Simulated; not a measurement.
HfO₂:
```
HfO2
1.0
    0.00000     2.50089     2.50089
    2.50089     0.00000     2.50089
    2.50089     2.50089     0.00000
Hf O
1 2
Direct
  0.00000   0.00000   0.00000
  0.75000   0.75000   0.75000
  0.25000   0.25000   0.25000
```

Cartesian axes are those of the cell as given.

**Question.** Give the high-frequency dielectric tensor and the Born effective charge tensors of the independent atoms from DFPT, the unnamed program at the LDA level (PAW).

**Answer.** 
ε∞:
```
5.40  0.00  0.00
0.00  5.40  0.00
0.00  0.00  5.40
```
Z* of atom 1 (Hf), rows: field, columns: displacement, in e:
```
5.59  0.00  0.00
0.00  5.59  0.00
0.00  0.00  5.59
```
Z* of atom 2 (O), rows: field, columns: displacement, in e:
```
-2.79   0.00   0.00
 0.00  -2.79   0.00
 0.00   0.00  -2.79
```

Space group Fm-3m (fluorite). This is a known high-temperature phase of the composition, computed here at zero pressure and temperature. The cell was relaxed with LDA under the symmetry of its start. At this level the phase is dynamically unstable (imaginary phonons). The run is not spin-polarised. Scalar-relativistic: spin–orbit coupling is off unless named, which matters more the heavier the elements.

Potentials: the earlier of the program's two PAW sets. The files were generated under PBE; for other functionals the program regenerates the frozen cores, and for LDA and PBEsol the local potential too.
